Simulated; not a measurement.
WS2 in space group Pa-3 (No. 205; W on 4a, S on 8c) at seven volumes, the unnamed program at the r²SCAN level (PAW), the cell held cubic and the atoms relaxed at each. One row is withheld.

| V (Å³/atom) | P (GPa) |
|---|---|
| 16.057 | ? |
| 16.586 | 9.55 |
| 17.115 | 4.40 |
| 17.645 | -0.01 |
| 18.174 | -3.62 |
| 18.703 | -6.85 |
| 19.233 | -9.66 |

Question: Fit the shown pressures and predict the withheld one.

Answer: P = (3/2)B₀(x^(7/2) − x^(5/2))[1 + (3/4)(B′ − 4)(x − 1)] with x = (V₀/V)^(2/3). Least squares on the six rows gives V₀ = 17.651 Å³/atom, B₀ = 134 GPa, B′ = 4.20. At V = 16.057, x = 1.0651 and P = 15.48 GPa. The run itself gave 15.50 GPa.

The start of the workflow was typed in or built on a structure type; neither database checked (COD, Materials Project) lists it. It is not the phase usual at ambient conditions (space group No. 194). Symmetry was held in the r²SCAN relaxation; whether a distortion lowers the energy is not shown. Spin order of the final state: ferromagnetic, chosen from 2 collinear starts compared on coarse meshes (ties went to the first, and starts can fall back to one state), not a proven ground state. Other orbital occupations within this spin state were not tried. No Hubbard U is applied. Spin–orbit coupling is left out wherever it is not named.

Potentials: the earlier of the program's two PAW sets.
